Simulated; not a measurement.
## TiB4 and its competing phases

Method: DFT PBE, scalar-relativistic, plane waves, PAW. All cells share a 420 eV cutoff and Γ-centred k meshes spaced at most about 0.3 Å⁻¹ (about 0.25 or finer for metals, 2π included). No spin polarisation.

Energies over the elements count from the elements' standard structures at the same level, with no fitted energy shifts.

Temperature and zero-point effects are left out.

The competitors are the elements and 5 reference phases of this chemical system (from databases or known types: Ti2B, Ti3B, Ti3B4, TiB, TiB2), relaxed at the same level; other known phases may be missing.

The candidate was reached from: a relaxed cell, shaken at random and relaxed again.

```cif
data_structure
_symmetry_space_group_name_H-M 'Cmmm'
_symmetry_Int_Tables_number 65
_cell_length_a 3.1130
_cell_length_b 8.7305
_cell_length_c 3.0634
_cell_angle_alpha 90.000
_cell_angle_beta 90.000
_cell_angle_gamma 90.000
_cell_volume 83.26
loop_
_atom_site_label
_atom_site_type_symbol
_atom_site_symmetry_multiplicity
_atom_site_Wyckoff_symbol
_atom_site_fract_x
_atom_site_fract_y
_atom_site_fract_z
_atom_site_occupancy
Ti1 Ti 2 a 0.00000 0.00000 0.00000 1
B1 B 4 j 0.00000 0.40391 0.50000 1
B2 B 4 i 0.50000 0.20100 0.00000 1
```

Problem. Where does it stand against these competitors?

Solution. Not stable. Its formation energy is -0.345 eV/atom. The lowest competing mixture at this composition is this:

```
phase       space group   source  share of atoms  ΔE_f (eV/atom)
    B                 -  element          0.4000           0.000
 TiB2  P6/mmm (No. 191)      COD          0.6000          -1.067
```

The mixture lies at -0.640 eV/atom, and the candidate lies 0.30 eV/atom above it (0.29 eV/atom from unrounded values). The candidate matches no cell in the subsets of the Crystallography Open Database and the Materials Project at hand. The margin is far too high for a likely synthesis. It holds B–B bonds in all directions (shortest 1.68 Å).
